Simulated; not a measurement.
Here is the system:

Cu3Pt:
```yaml
crystal:
  lattice:
    - [3.72820, 0.00000, 0.00000]
    - [0.00000, 3.72820, 0.00000]
    - [0.00000, 0.00000, 3.72820]
  atoms:
    - { symbol: Pt, position: [0.00000, 0.00000, 0.00000] }
    - { symbol: Cu, position: [0.00000, 0.50000, 0.50000] }
    - { symbol: Cu, position: [0.50000, 0.00000, 0.50000] }
    - { symbol: Cu, position: [0.50000, 0.50000, 0.00000] }
```

This is the PBE-relaxed structure.

Question: All from PBE in a plane-wave PAW code, unless another level is named. Estimate the density of states at the Fermi level.

Answer: 0.54 states/eV per atom (mean over ±0.08 eV).

Question: Next, the formation energy from the elements (no fitted shifts)?

Answer: -0.14 eV/atom.

Space group Pm-3m (Cu3Au type). The workflow started from an entry of the Crystallography Open Database (COD). Whether it is the stable phase at ambient conditions was not checked. The cell was relaxed with PBE under the symmetry of its start; its stability against distortions is not shown here. No spin polarisation was allowed. The references are the lowest solids computed at this level, not always the standard phases. Spin–orbit coupling is left out wherever it is not named.

Potentials: the later of the program's two PAW sets.
